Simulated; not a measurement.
## Relaxing HfCd

Theory: DFT PBEsol, scalar-relativistic, plane waves, PAW. (420 eV cutoff, 14×14×6 k-mesh, Gaussian smearing of 0.10 eV, no spin polarisation)

What was changed in TiCd: Ti → Hf on all its sites, cell and atoms relaxed.

Spin–orbit coupling is left out, which can shift energies with elements as heavy as these.

Command:

```bash
dft run input.yaml --threads 1 --pin off --max-ram 2560MiB --backend cpu --events-out ev --progress --plain --runs-dir out
```

Input:

```yaml
crystal:
  lattice:
    - [3.0330479051, 0.0, 0.0]
    - [0.0, 3.0330479051, 0.0]
    - [0.0, 0.0, 8.9666626981]
  atoms:
    - { symbol: Hf, position: [0.0, 0.5, 0.6208890384] }
    - { symbol: Hf, position: [0.5, 0.0, 0.3791109616] }
    - { symbol: Cd, position: [0.0, 0.5, 0.1215153814] }
    - { symbol: Cd, position: [0.5, 0.0, 0.8784846186] }
basis:
  ecutwfc: 420
kpoints:
  mp_grid: { grid: [14, 14, 6] }
hamiltonian:
  xc: pbesol
scf:
  occupations: { method: gaussian, width: 0.1 }
output:
  forces: true
  stress: true
  eigenvalues: true
  write_density: true
  write_potential: true
  elf: true
  volumetric_format: npy
relax:
  adjacent_minimum: "off"
  f_tol: 0.01
  max_steps: 60
  cell: { stress_tol: 0.1 }
```

F is the free energy. Steps run on the plane waves of an earlier cell, but the last one, and at times one on the way, on a freshly chosen basis, so a repeated geometry can differ a little in energy.

Steps:

```csv
step,F − F(1) (eV),largest force component (eV/Å),V (Å³/atom),P (GPa)
1,0.0000,0.023,20.622,0.08
2,-0.0033,0.008,20.654,-0.14
3,-0.0034,0.011,20.524,0.45
4,-0.0038,0.005,20.622,-0.03
5,-0.0038,0.005,20.622,-0.03
```

Relaxed structure:

```xyz
4
Lattice="3.0521 0.0000 0.0000 0.0000 3.0521 0.0000 0.0000 0.0000 8.8552" Properties=species:S:1:pos:R:3 pbc="T T T"
Hf    0.0000    1.5261    5.5081
Hf    1.5261    0.0000    3.3471
Cd    0.0000    1.5261    1.0658
Cd    1.5261    0.0000    7.7894
```

Symmetry: P4/nmm, No. 129, tetragonal system. The conventional cell has a = 3.052 Å, b = 3.052 Å, c = 8.855 Å, α = 90.00°, β = 90.00°, γ = 90.00°. Around Hf (site symmetry 4mm) lie 8 Hf at 3.05 Å and 4 Cd at 3.14 Å. Cd (site symmetry 4mm) is surrounded by 8 Cd at 3.03 to 3.05 Å and 4 Hf at 3.14 Å.

The run converged. The run took 2.3 min on 1 thread of Intel(R) Xeon(R) Platinum 8488C (Sapphire Rapids) (shared host), peak memory 0.78 GiB.